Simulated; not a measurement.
MnO:
```yaml
crystal:
  lattice:
    - [3.15813, 0.00000, 0.00000]
    - [0.00000, 4.29104, 0.00000]
    - [0.00000, 0.00000, 6.11270]
  atoms:
    - { symbol: Mn, position: [0.00000, 0.50000, 0.64695] }
    - { symbol: Mn, position: [0.50000, 0.00000, 0.35305] }
    - { symbol: Mn, position: [0.00000, 0.50000, 0.14696] }
    - { symbol: Mn, position: [0.50000, 0.00000, 0.85304] }
    - { symbol: O, position: [0.50000, 0.50000, 0.88783] }
    - { symbol: O, position: [0.00000, 0.00000, 0.11217] }
    - { symbol: O, position: [0.00000, 0.00000, 0.61216] }
    - { symbol: O, position: [0.50000, 0.50000, 0.38784] }
```
The run is spin-polarised; directions of the spins, atom by atom: ↓ ↓ ↑ ↑ 0 0 0 0.

x, y and z are the axes in which the lattice vectors are written.

Task: Give the high-frequency dielectric tensor and the Born effective charge tensors of the independent atoms from DFPT, plane-wave PAW PBEsol.

Result: 
ε∞:
```
9.52  0.00  0.00
0.00  8.29  0.00
0.00  0.00  9.15
```
Z* of atom 1 (Mn), rows: field, columns: displacement, in e:
```
2.83  0.00  0.00
0.00  2.71  0.00
0.00  0.00  2.40
```
Z* of atom 5 (O), rows: field, columns: displacement, in e:
```
-2.83   0.00   0.00
 0.00  -2.71   0.00
 0.00   0.00  -2.40
```

Space group Pmmn. The workflow started from a Materials Project entry (that database holds measured and hypothetical structures alike); the Crystallography Open Database copy checked does not list it. It is not the phase usual at ambient conditions (space group No. 225). The cell was relaxed with PBEsol under the symmetry of its start, as lowered by the spin order; phonons show weakly imaginary modes. Spin order of the final state: antiferromagnetic, chosen from 5 collinear starts compared on coarse meshes (ties went to the first, and starts can fall back to one state), not a proven ground state. No Hubbard U is applied.

Potentials: the later of the program's two PAW sets.
